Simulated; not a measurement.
AlAs (zinc blende)

```yaml
crystal:
  lattice:
    - [0.00000, 2.83826, 2.83826]
    - [2.83826, 0.00000, 2.83826]
    - [2.83826, 2.83826, 0.00000]
  atoms:
    - { symbol: As, position: [0.75000, 0.75000, 0.75000] }
    - { symbol: Al, position: [0.00000, 0.00000, 0.00000] }
```

Equation-of-state scan: isotropic scaling of the cell above, V₀ being its volume. Symmetry pins the atoms to their sites.

All values below come from r2SCAN (plane waves to 500 eV, PAW, scalar-relativistic). k mesh 10×10×10 (Γ-centred), Fermi-Dirac smearing 0.05 eV. Compression counts positive. AlAs was relaxed with its symmetry unable to fall. The PAW data are the program's earlier set.

At one point of the scan the stress tensor (GPa) is:

```
   4.34     0.00     0.00
   0.00     4.34     0.00
   0.00     0.00     4.34
```

Problem. Which point is it?
(A) V/V₀ = 0.950
(B) V/V₀ = 0.917
(C) V/V₀ = 0.983
(D) V/V₀ = 0.933

Solution. A, V/V₀ = 0.950

(A scan under strain: stresses follow from slopes of the energy per volume, elastic moduli from its curvatures.)
